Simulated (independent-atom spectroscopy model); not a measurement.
## Angle-resolved photoemission from 7.3 nm Si₃N₄ on MgO

Calculated: angle-resolved photoelectron peak ratio of a uniform film on a substrate, with effective attenuation lengths from TPP-2M inelastic mean free paths (nominal band gaps) corrected for elastic scattering by the single-scattering albedo, Dirac-Hartree-Slater cross sections, magic-angle geometry in the dipole approximation. Angles are from the surface normal. Film Si₃N₄ (3.1 g/cm³) on MgO (3.58 g/cm³), photon energy 1253.6 eV, peaks N 1s (film) and O 1s (substrate).

Attenuation lengths: 1.86 nm for the film peak in the film, 1.61 nm for the substrate peak in the film and 1.59 nm in the substrate.

The ratio is R = R∞·[1 − exp(−d/(L_f cos θ))]/exp(−d/(L_s cos θ)), with L_f and L_s the first two lengths and R∞ = 0.7246 the ratio of the bulk signals, which holds the third.

```tsv
emission angle (°)	film/substrate ratio
0	65.8
10	70.7
20	88.5
30	134
40	266
```
